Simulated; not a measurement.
# Energy landscape near a MgH2S2O8 structure

Method: DFT PBE+D3(BJ), scalar-relativistic, plane waves, PAW.

Plane waves to 420 eV, a k mesh through Γ of 6×4×4 on the computed 26-atom cell and Gaussian smearing (0.02 eV); no spin polarisation.

Reference cell:

```
CELL_PARAMETERS angstrom
5.09789 0.00000 0.00000
0.00000 10.64125 0.00000
-4.45989 0.00000 8.59552
ATOMIC_POSITIONS crystal
Mg 0.00000 0.50000 0.50000
Mg 0.00000 0.00000 0.00000
H 0.50884 0.18357 0.67767
H 0.50884 0.31643 0.17768
H 0.49116 0.81643 0.32232
H 0.49116 0.68357 0.82233
S 0.69198 0.39866 0.72846
S 0.69198 0.10134 0.22846
S 0.30802 0.60134 0.27154
S 0.30802 0.89866 0.77154
O 0.27741 0.69072 0.75233
O 0.27741 0.80928 0.25233
O 0.72259 0.30928 0.24767
O 0.72259 0.19072 0.74767
O 0.39969 0.39196 0.59012
O 0.39969 0.10804 0.09012
O 0.60031 0.60804 0.40988
O 0.60031 0.89196 0.90988
O 0.25929 0.65028 0.60553
O 0.25929 0.84972 0.10553
O 0.74071 0.34972 0.39447
O 0.74071 0.15028 0.89447
O 0.93235 0.43685 0.69323
O 0.93235 0.06315 0.19323
O 0.06765 0.56315 0.30677
O 0.06765 0.93685 0.80677
```

Each variant moves atoms of this cell by the vectors given, if any (Å), and then applies a symmetric strain (tensor components, Cartesian axes). The reference cell isn't relaxed at this level. Energies are per atom at zero smearing, counted from the reference cell. Pressure is positive in compression.

1. strain (xx yy zz yz xz xy, %) 0.05 -3.16 -5.90 0.00 4.00 0.00; moves: Mg1 (-0.074, 0.049, -0.022); Mg2 (0.074, 0.049, 0.022); H3 (0.016, 0.078, -0.054); H4 (-0.054, -0.024, -0.095); H5 (0.054, -0.024, 0.095); H6 (-0.016, 0.078, 0.054); S7 (-0.041, -0.121, 0.092); S8 (0.039, 0.005, 0.030); S9 (-0.039, 0.005, -0.030); S10 (0.041, -0.121, -0.092); O11 (-0.054, -0.017, -0.052); O12 (-0.057, 0.054, -0.062); O13 (0.057, 0.054, 0.062); O14 (0.054, -0.017, 0.052); O15 (0.022, -0.090, -0.030); O16 (0.063, 0.086, 0.006); O17 (-0.063, 0.086, -0.006); O18 (-0.022, -0.090, 0.030); O19 (-0.104, -0.033, 0.071); O20 (0.051, -0.083, 0.012); O21 (-0.051, -0.083, -0.012); O22 (0.104, -0.033, -0.071); O23 (0.009, 0.045, -0.022); O24 (0.066, 0.052, -0.009); O25 (-0.066, 0.052, 0.009); O26 (-0.009, 0.045, 0.022)
2. no strain; moves: O15 (0.000, 0.000, 0.045)
3. no strain; moves: O17 (-0.001, 0.219, 0.051)
4. strain (xx yy zz yz xz xy, %) -2.67 -5.48 -2.28 0.00 1.55 0.00; moves: H3 (-0.016, -0.009, -0.097); H4 (-0.016, 0.009, -0.097); H5 (0.016, 0.009, 0.097); H6 (0.016, -0.009, 0.097); S7 (-0.012, 0.110, 0.118); S8 (-0.012, -0.110, 0.118); S9 (0.012, -0.110, -0.118); S10 (0.012, 0.110, -0.118); O11 (0.023, 0.112, 0.146); O12 (0.023, -0.112, 0.146); O13 (-0.023, -0.112, -0.146); O14 (-0.023, 0.112, -0.146); O15 (-0.014, -0.079, -0.027); O16 (-0.014, 0.079, -0.027); O17 (0.014, 0.079, 0.027); O18 (0.014, -0.079, 0.027); O19 (0.196, 0.042, -0.036); O20 (0.196, -0.042, -0.036); O21 (-0.196, -0.042, 0.036); O22 (-0.196, 0.042, 0.036); O23 (-0.121, -0.042, 0.105); O24 (-0.121, 0.042, 0.105); O25 (0.121, 0.042, -0.105); O26 (0.121, -0.042, -0.105)
5. strain (xx yy zz yz xz xy, %) -4.70 -3.55 -3.71 -0.36 -0.76 1.00; moves: Mg1 (-0.018, -0.003, -0.025); Mg2 (0.075, 0.000, 0.018); H3 (0.018, -0.015, 0.020); H4 (-0.003, -0.005, -0.032); H5 (-0.034, 0.016, 0.045); H6 (-0.012, -0.037, 0.008); S7 (0.007, -0.046, 0.048); S8 (-0.085, 0.041, 0.065); S9 (0.036, 0.021, -0.060); S10 (0.032, 0.035, -0.097); O11 (-0.035, -0.007, -0.052); O12 (0.012, 0.014, 0.018); O13 (0.002, -0.009, 0.031); O14 (-0.023, -0.013, 0.005); O15 (0.059, 0.029, -0.035); O16 (-0.062, -0.018, 0.018); O17 (-0.004, 0.016, -0.003); O18 (0.031, -0.016, 0.017); O19 (-0.016, 0.038, 0.024); O20 (0.030, -0.010, 0.018); O21 (0.036, 0.000, 0.023); O22 (-0.060, -0.082, 0.004); O23 (0.013, -0.015, -0.048); O24 (0.032, -0.004, 0.013); O25 (-0.057, 0.036, 0.006); O26 (0.026, 0.037, -0.028)

The reference cell has pressure -0.27 GPa, largest force 0.281 eV/Å and gap 1.80 eV.

```
result  ΔE (meV/atom) P (GPa) largest force (eV/Å) gap on mesh (eV)
     A          179.8     3.29                  8.83              1.61
     B            1.6     0.06                  2.15              1.80
     C            5.8    -0.81                  2.73              1.69
     D           64.9     6.60                  4.93              1.67
     E          308.0     7.38                 18.63              1.96
```

Problem. Which variant gave which result?

Solution. A is 1, B is 2, C is 3, D is 5, E is 4.


Cost: 6 runs of about 48 core-minutes in all, on Arm Neoverse N1 (shared hosts).